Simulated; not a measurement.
# Calculated with an electronic-structure code: TiNiH2, settings compared

Launch command:

```bash
dft run input.yaml --threads 1 --pin off --max-ram 2560MiB --backend cpu --events-out ev --progress --plain --runs-dir out
```

input.yaml:

```yaml
crystal:
  lattice:
    - [4.68091, 0.0, 0.0]
    - [-0.573173, 4.634668, 0.0]
    - [0.0, 0.0, 2.818687]
  atoms:
    - { symbol: H, position: [0.0, 0.0, 0.0] }
    - { symbol: Ti, position: [0.274, 0.231, 0.5] }
    - { symbol: Ti, position: [0.726, 0.769, 0.5] }
    - { symbol: H, position: [0.5, 0.0, 0.0] }
    - { symbol: H, position: [0.0, 0.5, 0.5] }
    - { symbol: H, position: [0.5, 0.5, 0.0] }
    - { symbol: Ni, position: [0.2, 0.736, 0.0] }
    - { symbol: Ni, position: [0.8, 0.264, 0.0] }
  symmetry: { tolerance: 0.0003 }
kpoints:
  mp_grid: { grid: [4, 4, 6], shift: [0, 0, 0] }
magnetization:
  spin_polarized: false
scf:
  occupations: { method: fermi_dirac }
hamiltonian:
  pseudopotentials: { kind: paw }
  xc: pbe
basis:
  ecutwfc: 420
output:
  forces: true
  stress: true
  eigenvalues: true
```

Origin of the cell: a known structure type with other elements, at an estimated volume, so it need not be a known compound.

The smearing width isn't typed, so it takes its default of 0.1 eV.

Output of this run (shortened):

```
SCF iter   1: F=—  HF=-16744.686429 eV  Δρ=1.43e-2  dr2=8.99e-2
SCF iter   2: F=—  HF=-16744.678738 eV  Δρ=5.84e-3  dr2=2.04e-2
SCF iter   3: F=—  HF=-16744.676482 eV  Δρ=1.19e-3  dr2=1.31e-3
SCF iter   4: F=—  HF=-16744.676305 eV  Δρ=7.05e-4  dr2=2.06e-4
SCF iter   5: F=—  HF=-16744.676273 eV  Δρ=1.35e-4  dr2=9.86e-6
SCF iter   6: F=—  HF=-16744.676271 eV  Δρ=3.29e-5  dr2=6.09e-7
SCF iter   7: F=-16744.676271 eV  HF=-16744.676271 eV  Δρ=1.31e-5  dr2=7.15e-8
SCF 1 converged in 7 iterations: F = -16744.676271 eV  dr2 = 7.15e-8
SCF converged after 7 iterations
Free energy (F): -16744.676271 eV
Harris-Foulkes:  -16744.676271 eV  (|F-HF|=6.44e-8)
Internal energy: -16744.497859 eV  (E = F + TS)
E sigma→0 (E₀):  -16744.587065 eV
Entropy (-TS):   -0.178412 eV (-22.301 meV/atom)
Fermi energy:    15.434199 eV
--- Per-component energies (eV) ---
  E_band       = -928.059176
  E_kinetic    = 1174.765664
  E_local      = -9581.424699  (includes V_loc(G=0)·N_el)
  E_nonlocal   = 1296.518854
  E_hartree    = 4050.292859
  E_xc         = -405.189617
  E_vxc        = -515.651571  (∫ρ·V_xc dr)
  E_paw        = -5361.120792  (= ΣΔE_a)
  E_vpaw       = -1402.871608  (= ΣTr[D̂ρ^β])
  E_aug_tail   = -0.003313  (compensation charges beyond the density's cutoff)
  E_ewald      = -7918.336816
  E_smearing   = -0.178412  (= −TS)
  Σ components = -16744.676271   (vs F -16744.676271, Δ=0.00e0)
--- Forces (eV/Å), atoms counted from 1 ---
  atom   1  H      0.000000     0.000000     0.000000
  atom   2  Ti     0.667040     0.113845     0.000000
  atom   3  Ti    -0.667040    -0.113845     0.000000
  atom   4  H      0.000000     0.000000     0.000000
  atom   5  H      0.000000     0.000000     0.000000
  atom   6  H      0.000000     0.000000     0.000000
  atom   7  Ni     0.494170    -1.255065     0.000000
  atom   8  Ni    -0.494170     1.255065     0.000000
  max |Σ_I F_I| component: 1.11e-16 eV/Å
--- Stress (GPa, compression-positive) ---
        4.805459      -4.988580       0.000000
       -4.988582       3.772759       0.000000
        0.000000       0.000000      -0.878240
  P = ⅓ Tr σ = 2.5667 GPa (25.667 kbar)
```

The same input was run again with these changes:

1. `hamiltonian.hubbard` default → { sites: [{ species: Ti, l: d, u_eff: 3.0 }], double_counting: fll }
2. `basis.ecutwfc` 420 → "14.7 Ry"; `basis.ecutrho_ratio` default → 12
3. `basis.ecutwfc` 420 → "550 eV"; `hamiltonian.xc` pbe → revpbe
4. `scf.convergence.dr2_threshold` default → 1.0e-20; `scf.max_iter` default → 80

```json
{"run": "base", "end": "converged", "SCF iterations": "7", "P (GPa)": "2.57", "max force component (eV/Å)": "1.255", "moment (μB)": "–", "ΔE(σ→0) (meV/atom)": "0"}
{"run": "1", "end": "converged", "SCF iterations": "13", "P (GPa)": "6.10", "max force component (eV/Å)": "1.337", "moment (μB)": "–", "ΔE(σ→0) (meV/atom)": "–"}
{"run": "2", "end": "converged", "SCF iterations": "9", "P (GPa)": "16.07", "max force component (eV/Å)": "1.296", "moment (μB)": "–", "ΔE(σ→0) (meV/atom)": "5255.01"}
{"run": "3", "end": "converged", "SCF iterations": "7", "P (GPa)": "5.41", "max force component (eV/Å)": "1.271", "moment (μB)": "–", "ΔE(σ→0) (meV/atom)": "–"}
{"run": "4", "end": "converged", "SCF iterations": "19", "P (GPa)": "2.57", "max force component (eV/Å)": "1.255", "moment (μB)": "–", "ΔE(σ→0) (meV/atom)": "0.00"}
```

Energies are compared only where functional, datasets, charge and starting cell are the same.

Not properties of the system: run 2 (too coarse or loose: `basis.ecutwfc` = "14.7 Ry").

Caveats of the base run: no spin polarisation, so a magnetic state may lie lower; the k mesh is coarse if the cell is a metal.

Run 2: the cutoff lies below the datasets' advice.
Run 3: forces of this functional can be a tenth off on datasets made under PBE.

Time of the base run: 2.7 s on 1 thread of Intel(R) Xeon(R) 6975P-C (Granite Rapids), with other jobs on the host, peak memory 0.41 GiB, from the program's own first density.
